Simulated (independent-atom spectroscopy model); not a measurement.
# Ion backscattering of BeFe₃

Material: BeFe₃, density 6.856 g/cm³ (from a DFT-relaxed cell). Simulated ion backscattering from a thin film (Rutherford cross sections with L'Ecuyer screening, mean atomic weights, no energy loss or resonances); ideal resolution, and atoms about as light as the ion give no peak.

Input settings:

```yaml
task: "rbs"
elements: ["Be", "Fe"]
counts: [1, 3]
density: 6.856   # g/cm^3
ion: "He"
ion_energy: 1.0   # MeV
scattering_angle: 170   # deg
```

Conditions: 1 MeV ⁴He ions, scattering angle 170°.

```tsv
energy (keV)	assignment	relative intensity	kinematic factor	cross section (b/sr)
150	Be	0.52	0.1502	0.0545
752	Fe	100.0	0.7520	3.49
```

**Question.** How do the shares of the listed intensity compare with the atomic fractions?

**Answer.** Fe: 99.5 % of the intensity, 75.0 % of the atoms; Be: 0.5 % of the intensity, 25.0 % of the atoms. The Rutherford cross section grows roughly as Z².
